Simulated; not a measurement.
MgSiN$_{2}$:
```
CELL_PARAMETERS angstrom
      5.23569     0.00000     0.00000
      0.00000     6.40927     0.00000
      0.00000     0.00000     4.95077
ATOMIC_POSITIONS crystal
  N  0.04932 0.09608 0.34755
  N  0.95068 0.90392 0.84755
  N  0.45068 0.59608 0.84755
  N  0.54932 0.40392 0.34755
  N  0.10831 0.65498 0.40918
  N  0.89169 0.34502 0.90918
  N  0.39169 0.15498 0.90918
  N  0.60831 0.84502 0.40918
  Si 0.07074 0.12548 0.99939
  Si 0.92926 0.87452 0.49939
  Si 0.42926 0.62548 0.49939
  Si 0.57074 0.37452 0.99939
  Mg 0.08387 0.62282 0.98789
  Mg 0.91613 0.37718 0.48789
  Mg 0.41613 0.12282 0.48789
  Mg 0.58387 0.87718 0.98789
```

This is the LDA-relaxed structure. x, y and z are the axes in which the lattice vectors are written.

Question: All from LDA in a plane-wave PAW code, unless another level is named. Give the electron effective mass.

Answer: 0.38 mₑ (isotropic).

Question: Predict the band gap.

Answer: 4.33 eV (indirect).

Question: Give the formation energy from the elements (no fitted shifts).

Answer: -1.46 eV/atom.

Question: Give the smallest direct gap on the standard path.

Answer: 4.77 eV.

Question: And the valence-band maximum?

Answer: at T (k = 0.000, 0.500, 0.500 in fractions of the reciprocal vectors).

Question: Predict the conduction-band minimum.

Answer: at Γ.

Space group Pna2_1. Symmetry was held in the LDA relaxation. The references are the lowest solids computed at this level, not always the standard phases (solids in place of the gases).

Potentials: the later of the program's two PAW sets.
